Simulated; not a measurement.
Tl₂S: frozen-core PAW against all-electron methods

```
CELL_PARAMETERS angstrom
4.05000 0.00000 0.00000
-2.02500 3.50740 0.00000
0.00000 0.00000 6.06333
ATOMIC_POSITIONS crystal
Tl 0.33333 0.66667 0.72580
Tl 0.66667 0.33333 0.27420
S 0.00000 0.00000 0.00000
```

Atoms are numbered in the order listed.

The conventional cell has a = 4.050 Å, b = 4.050 Å, c = 6.063 Å, α = 90.00°, β = 90.00°, γ = 120.00°. Around Tl (atom 1) lie 3 S at 2.87 Å. S (atom 3) is surrounded by 6 Tl at 2.87 Å.


No spin–orbit coupling, which matters for the heavy atoms here.

All numbers are computed: DFT, PBE, PAW with the program's default frozen-core files, scalar-relativistic; DFT, PBE, all-electron LAPW, scalar-relativistic.

For PAW: a Γ-centred 8×8×5 k mesh, Fermi–Dirac smearing of 0.01 eV, cutoff 420 eV, no spin polarisation. LAPW targets a basis error of 1 meV/atom. The runs share mesh, smearing and spin set-up. Plane-wave (PAW) pressures include the program's estimate of the Pulay term.

Stress and pressure are positive in compression.

Levels count from the Fermi level.

```csv
quantity,PAW,LAPW
pressure (GPa),3.68,3.68
stress xx (GPa),3.92,3.93
stress zz (GPa),3.19,3.20
"force on Tl1, z (eV/Å)",-0.141,-0.142
highest filled level at A (eV),-1.847,-1.847
lowest empty level at A (eV),3.479,3.479
highest filled level at L (eV),-0.775,-0.775
lowest empty level at L (eV),0.341,0.341
highest filled level at H (eV),-3.167,-3.167
lowest empty level at H (eV),2.792,2.792
```

Timing: of two timed runs behind this (inputs of 3 atoms), the shorter needed 3.7 s of wall time and the longer 18 s, on one thread of Intel Xeon 6975P-C (Granite Rapids). Launch command: `dft run input.yaml --threads 1 --pin off --max-ram 3072MiB --backend cpu --events-out ev --progress --plain --runs-dir out`. The hosts were shared, so the times are rough. The program was a development build.
